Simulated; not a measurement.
MgO:
```yaml
crystal:
  lattice:
    - [0.00000, 2.12685, 2.12685]
    - [2.12685, 0.00000, 2.12685]
    - [2.12685, 2.12685, 0.00000]
  atoms:
    - { symbol: O, position: [0.00000, 0.00000, 0.00000] }
    - { symbol: Mg, position: [0.50000, 0.50000, 0.50000] }
```

Relaxed with PBE.

Problem. Give charges and volumes of the independent atoms from Bader basins, PBE in a plane-wave PAW code.

Solution. 

```json
[
 {"atom": "O1", "Bader charge (e)": "-1.72", "Bader volume (Å³)": "14.6"},
 {"atom": "Mg2", "Bader charge (e)": "+1.72", "Bader volume (Å³)": "4.7"}
]
```

Space group Fm-3m (rock salt). The cell was relaxed with PBE under the symmetry of its start; phonons on a q-mesh show no instability.

Potentials: the later of the program's two PAW sets.
